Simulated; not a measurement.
**MnO: how the result moves with the method**

Structure: MnO in a typed cell, space group C2/m, 4 atoms, 10.98 Å³ an atom.

Lattice in Å, fractional positions:
```yaml
crystal:
  lattice:
    - [4.44500, 2.22250, 2.22250]
    - [2.22250, 4.44500, 2.22250]
    - [2.22250, 2.22250, 4.44500]
  atoms:
    - { symbol: Mn, position: [0.00000, 0.00000, 0.00000] }
    - { symbol: Mn, position: [0.50000, 0.50000, 0.50000] }
    - { symbol: O, position: [0.24082, 0.24082, 0.26837] }
    - { symbol: O, position: [0.75918, 0.75918, 0.73163] }
```

DFT with all electrons, LAPW (development build of 0.2); PBE, scalar-relativistic, point nuclei, basis target 0.25 meV an atom. Sampling: 4×4×4 Γ-centred k-points, fixed occupations. Collinear spin, started from 5, -5, 0, 0 μB on the atoms as listed. This is a sparse mesh, and the values belong to it. A lower state of the open shells, or another order of moments, may exist. Atoms are numbered as listed.

Forces (eV/Å): Mn1 (0.000, 0.000, 0.000); Mn2 (0.000, 0.000, 0.000); O3 (0.023, 0.023, -0.047); O4 (-0.023, -0.023, 0.047).

Stress tensor (GPa, compression positive), pressure -0.44 GPa:
```
-0.45 -1.75 -1.78
-1.75 -0.45 -1.78
-1.78 -1.78 -0.43
```

Absolute spin moment 9.07 μB a cell, net 0.00; in the spheres Mn1 4.30, Mn2 -4.30.

The same cell and mesh with Dirac core shells (Mn 2p) and a basis target of 0.025 meV: how does the result move from the first run?

The pressure stays at -0.44 GPa, and the forces stay within 0.001 eV/Å. Absolute spin moment 9.07 μB a cell, net 0.00; in the spheres Mn1 4.29, Mn2 -4.30.

Of two timed runs behind this (PBE single point; inputs of 4 atoms), the shorter took 36 s of wall time and the longer 3 min, on one thread (processor not recorded). Launch command: `dft run in.yaml --backend cpu --pin off --plain --threads 1 --events-out e.ndjson --runs-dir o`. The hosts were shared with other jobs, which can slow a run.
